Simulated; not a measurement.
TaS$_{2}$:
```
CELL_PARAMETERS angstrom
      3.37077     0.00000     0.00000
     -1.68539     2.91917     0.00000
      0.00000     0.00000     6.01388
ATOMIC_POSITIONS crystal
  Ta 0.00000 0.00000 0.00000
  S  0.66667 0.33333 0.74782
  S  0.33333 0.66667 0.25218
```

Relaxed with r²SCAN+D4. Special points in fractions of this cell's reciprocal vectors: Γ (0.000, 0.000, 0.000); M (0.500, 0.000, 0.000); K (0.333, 0.333, 0.000); A (0.000, 0.000, 0.500); L (0.500, 0.000, 0.500); H (0.333, 0.333, 0.500).

List the band energies nearest the Fermi level at these points for r²SCAN+D4 with spin–orbit coupling in a plane-wave PAW code.

In eV from the Fermi level; about four levels below and three above (degenerate sets whole), none deeper than 8.9 eV; points with the same levels are listed once.

```json
[
 {"k": "Γ", "below": "-0.87 -0.87 -0.04 -0.04", "above": "0.14 0.14 0.40 0.40"},
 {"k": "M", "below": "-2.39 -2.39 -0.85 -0.85", "above": "2.51 2.51 3.23 3.23"},
 {"k": "K", "below": "-3.96 -3.96 -3.44 -3.44", "above": "1.40 1.40 1.93 1.93"},
 {"k": "A", "below": "-1.13 -1.13 -1.00 -1.00", "above": "0.09 0.09 0.11 0.11"},
 {"k": "L", "below": "-2.11 -2.11 -1.24 -1.24", "above": "2.50 2.50 3.22 3.22"},
 {"k": "H", "below": "-3.79 -3.79 -3.79 -3.79", "above": "1.34 1.34 1.39 1.39"}
]
```

Space group P-3m1 (CdI2 type). This is a known high-temperature phase of the composition, computed here at zero pressure and temperature. The r²SCAN+D4 relaxation kept the symmetry of its start; its stability against distortions is not shown here. The run is not spin-polarised. With an odd number of electrons in the cell and no spin polarisation, the count alone makes it a metal.

Potentials: the earlier of the program's two PAW sets. The files were generated under PBE; for other functionals the program regenerates the frozen cores, and for LDA and PBEsol the local potential too.
